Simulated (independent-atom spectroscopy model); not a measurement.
## X-ray reflectivity of Sc / Al₂O₃

Simulated: specular X-ray reflectivity by Parratt recursion with Névot-Croce roughness and Henke factors; no beam divergence or background; θ is the grazing angle of incidence, not 2θ. Photon energy 10000 eV; layers from the top.

| layer | density (g/cm³) | thickness (nm) | roughness of its top (nm) |
| --- | --- | --- | --- |
| Sc | 2.8 | 55.6 | 0.56 |
| Al₂O₃ | 3.95 | substrate | 0.57 |

(θ (°), log₁₀ R): (0.060, -0.01), (0.070, -0.02), (0.080, -0.02), (0.090, -0.02), (0.100, -0.03), (0.110, -0.03), (0.120, -0.04), (0.130, -0.04), (0.140, -0.05), (0.150, -0.06), (0.160, -0.07), (0.170, -0.09), (0.180, -0.12), (0.190, -0.25), (0.200, -0.62), (0.210, -0.47), (0.220, -1.55), (0.230, -0.41), (0.240, -1.15), (0.250, -2.11), (0.260, -1.24), (0.270, -1.18), (0.280, -1.49), (0.290, -2.24), (0.300, -2.00), (0.310, -1.63), (0.320, -1.63), (0.330, -1.91), (0.340, -2.51), (0.350, -2.43), (0.360, -2.04), (0.370, -1.95), (0.380, -2.12), (0.390, -2.55), (0.400, -2.94), (0.410, -2.52), (0.420, -2.28), (0.430, -2.29), (0.440, -2.52), (0.450, -3.01), (0.460, -3.12), (0.470, -2.71), (0.480, -2.53), (0.490, -2.58), (0.500, -2.85), (0.510, -3.34), (0.520, -3.32), (0.530, -2.93), (0.540, -2.78), (0.550, -2.83)

The reflectivity stays below one half from 0.2° on. Away from its ends the grid shows 8 minima deeper than 0.02 in log₁₀ R, and log₁₀ R is -2.8 at 0.55°.
